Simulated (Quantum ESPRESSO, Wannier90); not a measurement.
**Wannierisation of Co (fcc (Cu type), model phase)**

```
begin unit_cell_cart
ang
    0.0000000000    1.7566550000    1.7566550000
    1.7566550000    0.0000000000    1.7566550000
    1.7566550000    1.7566550000    0.0000000000
end unit_cell_cart
begin atoms_frac
Co   0.0000000000  0.0000000000  0.0000000000
end atoms_frac
```

Structure: Materials Project mp-102, symmetrised, not relaxed again. This isn't the element's usual structure (hcp); take it as a model of another phase. Computed values, not measurements, from PBE: Quantum ESPRESSO (norm-conserving PseudoDojo potentials, cutoff 77 Ry, spinors with spin-orbit coupling, ferromagnetic start along z) on a Γ-centred 10×10×10 mesh, then Wannier90. Density: 20×20×20 mesh, cold smearing 0.01 Ry. Only the ferromagnetic state was computed.

A tight-binding model is made by disentanglement and projection with no localisation steps (num_iter = 0), so the 18 orbitals stay atom-like: hydrogen-like Co: s;p;d, axes along x, y, z; frozen window up to 3.00 eV relative to the Fermi level. It follows pw.x to 6.8 meV rms for states up to 1.0 eV relative to the Fermi level. Matrix elements depend on this choice of orbitals and windows.

### Question
What are the on-site energies relative to the Fermi level, and how fast do the hoppings decay?

### Answer
```tsv
atom	orbitals	energy (eV)
Co1	s↑	8.93
Co1	s↓	9.34
Co1	pz↑ px↑ py↑	15.78
Co1	pz↓	15.82
Co1	px↓ py↓	15.83
Co1	dz2↑ dx2-y2↑	-2.60
Co1	dz2↓ dx2-y2↓	-0.68
Co1	dxz↑ dyz↑ dxy↑	-2.54
Co1	dxz↓ dyz↓ dxy↓	-0.87
```

```csv
distance of the centres (Å),largest modulus (eV)
2–3,2.5
3–4,0.46
4–5,0.19
5–6,0.086
6–7,0.047
7–8,0.070
8–9,0.017
9–10,0.0053
```
